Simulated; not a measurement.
# Pressure against volume in In2Se

It was reached by relaxing an invented guess, and it needn't be the stable form of this composition.

All numbers below come from an electronic-structure code, DFT PBE, scalar-relativistic, plane waves, PAW. Settings of the last relaxation (3-atom cell): 420 eV, 12×12×6 k points, Gaussian smearing of 0.10 eV, no spin polarisation.

```xyz
3
Lattice="4.2520 0.0000 0.0000 -2.1260 3.6823 0.0000 0.0000 0.0000 5.5804" Properties=species:S:1:pos:R:3 pbc="T T T"
In    2.1260    1.2274    3.8829
In    0.0000    2.4549    1.6975
Se    0.0000    0.0000    0.0000
```

The cell was set to several volumes, with shape and atoms relaxed at each where symmetry leaves them free. Pressure is positive in compression, and energies count from the lowest row. No row has a gap on its mesh.

```csv
row,V (Å³/atom),P (GPa),ΔE (meV/atom)
1,25.629,4.00,36.5
2,26.503,?,?
3,27.377,1.59,7.7
4,28.250,0.66,1.8
5,29.124,0.00,0.0
6,29.998,-0.58,1.4
7,30.872,-1.06,6.0
8,32.037,-1.50,15.3
```

Question: Find B = −V·ΔP/ΔV from rows 4 and 6 and from rows 1 and 3, and from the two its slope B′ and its value B0 at zero pressure.

Answer: Rows 4 and 6 give −(28.250 + 29.998)/2 × (-0.58 − (0.66))/(29.998 − 28.250) = 20.7 GPa at a mean pressure of 0.04 GPa. Rows 1 and 3 give −(25.629 + 27.377)/2 × (1.59 − (4.00))/(27.377 − 25.629) = 36.5 GPa at a mean pressure of 2.79 GPa. So B′ = (36.5 − 20.7)/(2.79 − (0.04)) = 5.75 and B0 = 20.7 − 5.75 × (0.04) = 20.5 GPa. A third-order Birch–Murnaghan fit to all the energies gives B0 = 20.9 GPa and B′ = 5.9.

Question: Estimate the pressure and energy of row 2.

Answer: From row 5, V0 = 29.124 × (1 + (0.00)/20.5) = 29.124 Å³/atom. Murnaghan's form P = (B0/B′)·[(V0/V)^B′ − 1] gives (20.5/5.75) × [(29.124/26.503)^5.75 − 1] = 2.57 GPa; the computed pressure is 2.60 GPa, so the estimate is off by -0.03 GPa. The work of compression from row 3, with the mean of the two pressures, gives ΔE = 7.7 + (2.57 + 1.59)/2 × (27.377 − 26.503)/160.2 × 1000 = 19.0 meV/atom (1 eV/Å³ = 160.2 GPa); the computed value is 18.9 meV/atom.

All volumes keep the k mesh of the relaxed cell. Symmetry constrained the relaxation, so the result can be a saddle point.

Wall times with 3 atoms in the input, where recorded: PBE fixed-volume relaxation (7 runs), 34 to 54 s each; PBE cell relaxation (2 runs), 7.1 to 99 s each. They ran on one thread of Arm Neoverse V2. Launch command: `dft run input.yaml --threads 1 --pin off --max-ram 2560MiB --backend cpu --events-out ev --progress --plain --runs-dir out`. This isn't a like-for-like benchmark. The hosts were shared, so the times are rough. The program was a development build.
